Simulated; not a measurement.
Total density of states per atom from PBE in a plane-wave PAW code, in 0.25 eV bins, energy from the Fermi level:

(E (eV), states/eV/atom): (-7.85, 0.27); (-7.60, 0.25); (-7.35, 0.22); (-7.10, 0.20); (-6.85, 0.21); (-6.60, 0.24); (-6.35, 0.30); (-6.10, 0.23); (-5.85, 0.23); (-5.60, 0.20); (-5.35, 0.18); (-5.10, 0.18); (-4.85, 0.21); (-4.60, 0.21); (-4.35, 0.21); (-4.10, 0.22); (-3.85, 0.38); (-3.60, 0.47); (-3.35, 0.59); (-3.10, 0.38); (-2.85, 0.67); (-2.60, 1.26); (-2.35, 1.27); (-2.10, 0.80); (-1.85, 0.31); (-1.60, 0.08); (-1.35, 0.00); (-1.10, 0.07); (-0.85, 0.87); (-0.60, 0.45); (-0.35, 0.35); (-0.10, 0.30); (0.15, 0.27); (0.40, 0.26); (0.65, 0.25); (0.90, 0.35); (1.15, 0.79); (1.40, 1.11); (1.65, 0.95); (1.90, 0.62); (2.15, 0.49); (2.40, 0.79); (2.65, 0.61); (2.90, 0.63); (3.15, 0.46); (3.40, 0.86); (3.65, 0.45); (3.90, 0.70); (4.15, 0.95); (4.40, 1.36)

Question: Which of these materials gives this?
A. HfP4Si2, MA2Z4 (octahedral core, outer Z over the far inner Z)-type layer
B. TaN4Si2, MA2Z4 (prismatic core, outer Z over the empty site)-type layer
C. VP4Si2, MA2Z4 (prismatic core, outer Z over the empty site)-type layer
D. Si, P4/mmm layer

Answer: D, Si, P4/mmm layer

The layer was typed in or built on a layer type; whether it exists free-standing was not checked. It is flat by the symmetry kept. The PBE relaxation kept the symmetry of its start; its stability against distortions is not shown here.

Potentials: the later of the program's two PAW sets.
